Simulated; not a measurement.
## W₃N, first-principles data

W3N (A15 (Cr3Si type), Pm-3n), a = 4.783 Å, b = 4.783 Å, c = 4.783 Å, α = 90.00°, β = 90.00°, γ = 90.00°.

Space group Pm-3n (No. 223), A15 (Cr3Si type); conventional cell a = b = c = 4.7831 Å, α = β = γ = 90.00°.

Method: PBEsol (plane waves, PAW). Structure relaxed to zero pressure with the same functional. Other levels are named where they apply.

Cell and energy:

| Item | Result |
|---|---|
| Volume per atom | 13.68 Å³ |
| Density | 17.16 g/cm³ |
| Formation energy from the elements (no fitted shifts) | 1.22 eV/atom |

Electronic structure:

| Property | Result |
|---|---|
| Electronic character | metallic (no gap) |
| Density of states at the Fermi level | 0.72 states/eV per atom (mean over ±0.08 eV) |
| Gap with spin–orbit coupling | none (metallic) |

Magnetism:

| Item | Value |
|---|---|
| Magnetic order | non-magnetic (starting moments vanished) |

Mechanics:

| Quantity | Result |
|---|---|
| Bulk modulus (Birch–Murnaghan fit) | 266 GPa |
| Pressure derivative B′ | 4.2 |
| Elastic constants (relaxed ions, GPa) | C11 = 401, C12 = 196, C44 = -79.7 |
| Mechanical stability | unstable (C has a negative eigenvalue) |

Phonons:

| Item | Value |
|---|---|
| Highest zone-centre frequency | 288 cm⁻¹ |
| Zone-centre stability | unstable, softest mode 303i cm⁻¹ |

The start of the workflow was typed in or built on a structure type; neither database checked (COD, Materials Project) lists it. Whether it is the stable phase at ambient conditions was not checked. Symmetry was held in the PBEsol relaxation. The workflow began spin-polarised and lost its moments. Its formation energy is positive at this level, so the cell may be metastable or incomplete. As this level gives no gap, shear constants depend on the k-mesh and smearing (Fermi–Dirac, 0.1 eV here). As this level gives no gap, phonon frequencies hold no LO–TO term and depend on the k-mesh and smearing (Fermi–Dirac, 0.1 eV here). The references are the lowest solids computed at this level, not always the standard phases (solids in place of the gases). Scalar-relativistic: spin–orbit coupling is off unless named, which matters more the heavier the elements.

Potentials: the earlier of the program's two PAW sets. The files were generated under PBE; for other functionals the program regenerates the frozen cores, and for LDA and PBEsol the local potential too.
